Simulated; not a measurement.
With r²SCAN (plane waves, PAW), Yb in the fcc (Cu type) structure (Fm-3m) relaxes to a = 5.199 Å. Yb has 12 nearest neighbours from 3.68 Å (cuboctahedral).

Electronic character: metallic (no gap). The run with spin–orbit coupling is classed as metallic too: the spacing of about 0.09 eV between filled and empty levels on its 10×10×10 mesh doesn't establish a gap. The magnetic state found is non-magnetic (starting moments vanished).

The relaxed-ion elastic constants in GPa are C11 = 21.7, C12 = 18.3, C44 = 20.4.

Its a lies well below the tabulated measurement of 5.49 Å. The 4f shell stays nearly full (about 13.8 electrons), so the short a doesn't come from a change to trivalent Yb.

Symmetry was held in the r²SCAN relaxation. The workflow began spin-polarised and lost its moments. The volume moved by -15 % from the start of the relaxation. The 4f shell is in the valence. No Hubbard U is applied. As this level gives no gap, shear constants depend on the k-mesh and smearing (Fermi–Dirac, 0.1 eV here). Scalar-relativistic: spin–orbit coupling is off unless named, which matters more the heavier the elements.

Potentials: the later of the program's two PAW sets.
